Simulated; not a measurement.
The cell whose phonons are given is a generated cell of Pb: the first start was made by placing the elements on the sites of a structure type, and the end was not matched to a known phase here, so it may be hypothetical. Known forms of Pb include space group No. 225.

Phonons of a relaxed structure of Pb by density-functional perturbation theory (low response-accuracy setting, no LO–TO term) at Γ and zone-boundary points with q components 0 or ½ of the primitive reciprocal vectors. The numbers are results of PBEsol (plane waves to 420 eV, PAW, scalar-relativistic), not measurements. Γ-centred k-mesh 16×16×16, Fermi–Dirac smearing 0.05 eV. The values are rounded to 5 cm⁻¹; in metals and narrow-gap cells they move by 10 % and more with mesh and smearing.

```yaml
crystal:
  lattice:
    - [3.18315, 0.00000, 0.00000]
    - [0.00000, 3.18315, 0.00000]
    - [0.00000, 0.00000, 3.18315]
  atoms:
    - { symbol: Pb, position: [0.00000, 0.00000, 0.00000] }
```

Space group Pm-3m (No. 221), simple cubic type.

```csv
q,wavenumbers (cm⁻¹; i marks imaginary)
Γ,0 (×3)
"X (½, 0, 0)","20i (×2), 95"
"M (½, ½, 0)","40i, 90 (×2)"
"R (½, ½, ½)",85 (×3)
```

It is dynamically unstable: imaginary modes at X (½, 0, 0) (20i cm⁻¹), M (½, ½, 0) (40i cm⁻¹).

Following the mode at X (½, 0, 0) (one member of a degenerate set): The pattern moves Pb by 1.00 (largest amplitude of each element, relative to the largest of all) and lowers the symmetry to Pmma (No. 51) in a cell of 2 atoms. On relaxation it does not go back: it reaches P6/mmm (No. 191), AFLOW prototype A_hP1_191_a (A_f, as in Sn), 0.10 eV/atom below the parent; volume -3.6 %.

Space group P6/mmm (No. 191); a = 3.3499 Å, b = 3.3499 Å, c = 3.1993 Å, α = 90.00°, β = 90.00°, γ = 120.00°

```tsv
atom	site	symmetry	x	y	z
Pb	1a	6/mmm	0.0000	0.0000	0.0000
```

No spin polarisation in the result.
